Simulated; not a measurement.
# A trial form of Mg3CdSe4

These are results of DFT PBE, scalar-relativistic, plane waves, PAW, not measurements. Cutoff 420 eV, Gaussian smearing, Γ-centred meshes. Cell and atoms relax on a converged mesh. The steps can't lower the symmetry of their start. No spin polarisation.

The guess for Mg3CdSe4 is an ordering in P4/mmm (No. 123): Cd/Mg share the Mg sites of a database cell of MgSe (rock salt type). Its size is a rough estimate.

```
CELL_PARAMETERS angstrom
4.05090 0.00000 0.00000
0.00000 4.05090 0.00000
0.00000 0.00000 11.45768
ATOMIC_POSITIONS crystal
Mg 0.00000 0.00000 0.00000
Mg 0.50000 0.50000 0.25000
Mg 0.50000 0.50000 0.75000
Cd 0.00000 0.00000 0.50000
Se 0.00000 0.00000 0.25000
Se 0.50000 0.50000 0.50000
Se 0.00000 0.00000 0.75000
Se 0.50000 0.50000 0.00000
```

Formation energies are uncorrected and refer to the elements' standard structures at the same level.

Task: Which structure results?

Result: The symmetry stays P4/mmm (No. 123). The volume per atom shrinks by 7.8 %, from 23.5 to 21.7 Å³. The shortest distance goes from 2.86 Å (Cd–Se and Mg–Se) to 2.73 Å (Mg–Se). Conventional cell: a = 3.940 Å, c = 11.169 Å. Mg on a site of symmetry 4/mmm has 6 Se at 2.73–2.79 Å; Mg on a site of symmetry 4mm is surrounded by 6 Se at 2.75–2.83 Å; Cd is surrounded by 6 Se at 2.79–2.86 Å; Se on a site of symmetry 4mm is surrounded by 5 Mg at 2.73–2.79 Å and 1 Cd at 2.86 Å; around Se on a site of symmetry 4/mmm lie 4 Cd at 2.79 Å and 2 Mg at 2.83 Å; 1 more site not described.

```xyz
8
Lattice="3.9405 0.0000 0.0000 0.0000 3.9405 0.0000 0.0000 0.0000 11.1693" Properties=species:S:1:pos:R:3 pbc="T T T"
Mg    0.0000    0.0000    0.0000
Mg    1.9702    1.9702    2.7548
Mg    1.9702    1.9702    8.4145
Cd    0.0000    0.0000    5.5847
Se    0.0000    0.0000    2.7290
Se    1.9702    1.9702    5.5847
Se    0.0000    0.0000    8.4403
Se    1.9702    1.9702    0.0000
```

Task: How does it come out in energy, and is it a metal?

Result: The energy over the elements is −1.040 eV/atom and the gap on the 10×10×4 mesh of the 8-atom cell is 0.39 eV.

The last run used Gaussian smearing of 0.02 eV. Kohn–Sham gaps at this level usually fall short of measured ones. The reference form of Se is held partly by dispersion forces, which this level lacks. Small gaps are read on the mesh alone, and bands can cross between its points. Symmetry constrained the relaxation, so the result can be a saddle point. In all, the 3 runs took 18 min on 1 thread of Intel(R) Xeon(R) Processor @ 2.50GHz (Skylake/Cascade Lake) (shared host). Another cell of Mg3CdSe4 relaxed alike, in P-43m, lies 59 meV/atom lower, so this cell isn't the stable form at this level.
